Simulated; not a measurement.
Task: ZrRu (CsCl type, Pm-3m) is relaxed with plane-wave PAW r²SCAN. What lattice parameters of the conventional cell result?

Result: a = 3.259 Å.

The workflow started from a Materials Project entry (that database holds measured and hypothetical structures alike); the Crystallography Open Database files this formula in space group No. 221, but the cells were not matched. Whether it is the stable phase at ambient conditions was not checked. Symmetry was held in the r²SCAN relaxation; whether a distortion lowers the energy is not shown. The run is not spin-polarised.

Potentials: the later of the program's two PAW sets.
